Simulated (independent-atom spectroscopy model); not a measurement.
Calculated: specular X-ray reflectivity by Parratt recursion with Névot-Croce roughness and Henke factors; no beam divergence or background; θ is the grazing angle of incidence, not 2θ. Photon energy 8047.8 eV (λ = 1.5406 Å).

Problem. A film of Bi₂Se₃ lies on Si (density 2.33 g/cm³, roughness 0.44 nm). What thickness, density and surface roughness give this curve?

| θ (°) | log₁₀ R |
| --- | --- |
| 0.1 | -0.03 |
| 0.15 | -0.04 |
| 0.2 | -0.06 |
| 0.25 | -0.13 |
| 0.3 | -0.28 |
| 0.35 | -0.63 |
| 0.4 | -1.36 |
| 0.45 | -2.02 |
| 0.5 | -1.73 |
| 0.55 | -1.74 |
| 0.6 | -2.02 |
| 0.65 | -2.56 |
| 0.7 | -2.98 |
| 0.75 | -2.67 |
| 0.8 | -2.53 |
| 0.85 | -2.63 |
| 0.9 | -2.94 |
| 0.95 | -3.45 |
| 1 | -3.52 |
| 1.05 | -3.22 |
| 1.1 | -3.13 |
| 1.15 | -3.23 |
| 1.2 | -3.54 |
| 1.25 | -3.96 |
| 1.3 | -3.94 |
| 1.35 | -3.68 |
| 1.4 | -3.60 |
| 1.45 | -3.70 |
| 1.5 | -3.97 |
| 1.55 | -4.32 |
| 1.6 | -4.30 |
| 1.65 | -4.07 |
| 1.7 | -3.99 |
| 1.75 | -4.08 |
| 1.8 | -4.32 |
| 1.85 | -4.60 |
| 1.9 | -4.60 |
| 1.95 | -4.42 |
| 2 | -4.34 |
| 2.05 | -4.41 |
| 2.1 | -4.61 |
| 2.15 | -4.84 |
| 2.2 | -4.86 |
| 2.25 | -4.72 |
| 2.3 | -4.65 |
| 2.35 | -4.70 |
| 2.4 | -4.86 |
| 2.45 | -5.05 |
| 2.5 | -5.09 |
| 2.55 | -4.99 |

Solution. The curve was made with thickness 14.4 nm, density 5.8 g/cm³ and roughness 0.16 nm. In a fit the fringe spacing fixes the thickness, the fringe contrast, and the critical angle where the film's is the higher one, the density, and the decay at high angle the roughness. Three successive clear minima on this grid, from 1.85° to 2.5°, give λ/(2Δsin θ) ≈ 14 nm without a refraction correction.
